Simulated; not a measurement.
## Exchange couplings of CoIr (P-6m2)

```
CELL_PARAMETERS angstrom
2.67464 0.00000 0.00000
-1.33732 2.31631 0.00000
0.00000 0.00000 4.10252
ATOMIC_POSITIONS crystal
Co 0.00000 0.00000 0.00000
Ir 0.66667 0.33333 0.50000
```

Geometry: a structure from the Materials Project; nothing is relaxed.

Functional, mesh and filling: PBE, 18×18×8 k mesh, Fermi–Dirac smearing of 0.05 eV. AE-PAW is all-electron PAW on datasets made for the crystal. Site moments are integrated in spheres about the atoms. Start moments (μB): Co1 1.6, Ir2 0.3.

Site moments (μB): Co1 1.59, Ir2 0.26. Cell moment 1.79 μB.

Couplings come from the force theorem (directions of the magnetic atoms constrained, all else relaxed) on a 18×18×8 mesh, with E = −Σ J e_i·e_j over ordered pairs of unit vectors, so positive J favours parallel moments.

| pair | count | J AE-PAW (meV) | J, frozen-core files (meV) |
| --- | --- | --- | --- |
| Co1–Co at 2.67 Å | 6 | +15.98 | +15.81 |
| Co1–Co at 4.10 Å | 2 | +0.08 | +0.04 |
| Co1–Co at 4.63 Å | 6 | +0.60 | +0.58 |
| Co1–Co at 4.90 Å | 12 | -2.87 | -2.91 |
| Co1–Co at 5.35 Å | 6 | -1.74 | -1.73 |
| Co1–Co at 6.19 Å | 12 | +0.68 | +0.68 |
| Co1–Co at 6.74 Å | 12 | +0.14 | +0.14 |
| Co1–Co at 7.08 Å | 12 | +0.05 | +0.05 |
| Co1–Co at 8.02 Å | 6 | -0.17 | -0.18 |
| Co1–Co at 8.18 Å | 24 | -0.01 | -0.01 |
| Co1–Co at 8.21 Å | 2 | -0.27 | -0.25 |
| Co1–Co at 8.63 Å | 12 | -0.21 | -0.21 |

Task: Is the state computed the order that its own couplings prefer?

Result: Not by these couplings: some rotation of the moments lowers the energy, and mean field orders first at q = (0.000, 0.000, 0.375) in reciprocal cell vectors, among the points of this mesh, so no ordering temperature is read from this state.

The couplings come from one mesh, and their convergence in k wasn't tested.

They shouldn't be read as transferable Heisenberg parameters: they are taken about a state that they themselves reject, with itinerant moments.

The runs typed with the search for lower states off end where their start leads. Spin–orbit coupling is left out although heavy atoms are present. The program couldn't verify every level among the many empty bands that the force theorem sums over. None of this fixes the real material's magnetic order: only patterns that fit the cell were computed, without spin fluctuations and on one mesh and smearing, with a functional that can overstate moments.

Cost: of two timed runs behind this (inputs of 2 atoms), the shorter took 7.5 min of wall time and the longer 9.4 min, on 2 threads of Arm Neoverse V2. Launch command: `dft run input.yaml --threads 2 --pin off --max-ram 5120MiB --backend cpu --events-out ev --progress --plain --runs-dir out`. The hosts were shared, so the times are rough. The program was a development build.
